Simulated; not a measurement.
According to the unnamed program at the r²SCAN level (PAW), Au$_{2}$S in the cubic phase (Pn-3m; S on 2a, Au on 4c) relaxes to a = 5.279 Å. S has 4 nearest neighbours from 2.29 Å (tetrahedral); Au has 2 nearest neighbours from 2.29 Å (linear). Its formation energy from the elements is -0.11 eV/atom, with no fitted shifts.

The Kohn–Sham gap is 2.44 eV (direct). The valence maximum lies at Γ and the conduction minimum at Γ.

The workflow started from a Materials Project entry (that database holds measured and hypothetical structures alike); the Crystallography Open Database files this formula in space group No. 224, but the cells were not matched. Whether it is the stable phase at ambient conditions was not checked. The cell was relaxed with r²SCAN under the symmetry of its start; its stability against distortions is not shown here. The references are the lowest solids computed at this level, not always the standard phases. Spin–orbit coupling is left out wherever it is not named.

Potentials: the earlier of the program's two PAW sets. The files were generated under PBE; for other functionals the program regenerates the frozen cores, and for LDA and PBEsol the local potential too.
